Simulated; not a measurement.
MgO:
Space group P-6m2 (No. 187); a = b = 2.899 Å, c = 2.645 Å, α = β = 90.00°, γ = 120.00°

| atom | site | symmetry | x | y | z |
|---|---|---|---|---|---|
| Mg | 1a | -6m2 | 0.0000 | 0.0000 | 0.0000 |
| O | 1f | -6m2 | 0.6667 | 0.3333 | 0.5000 |

Relaxed at zero pressure with the unnamed program at the HSE06 level (PAW).

**Question.** The volume is raised by 9 % and shape and atoms relax at that volume. What pressure results, and how do the axes share the change?

**Answer.** -11.1 GPa; a 3.1 %, b 3.1 %, c 2.5 %; the energy rises by 32 meV/atom.

**Question.** The gap sampled on the k-mesh is 4.94 eV before. And after?

**Answer.** 4.20 eV.

The new structure:

Space group P-6m2 (No. 187); a = b = 2.9893 Å, c = 2.7120 Å, α = β = 90.00°, γ = 120.00°

```tsv
atom	site	symmetry	x	y	z
Mg	1a	-6m2	0.0000	0.0000	0.0000
O	1f	-6m2	0.6667	0.3333	0.5000
```

The phase is kept; no other phase was compared at this pressure.

The cell is a constructed one: a structure type filled with these elements; the Crystallography Open Database copy checked does not list it. It is not the phase usual at ambient conditions (space group No. 225). The cell was relaxed with HSE06 under the symmetry of its start; its stability against distortions is not shown here.

Potentials: the later of the program's two PAW sets.
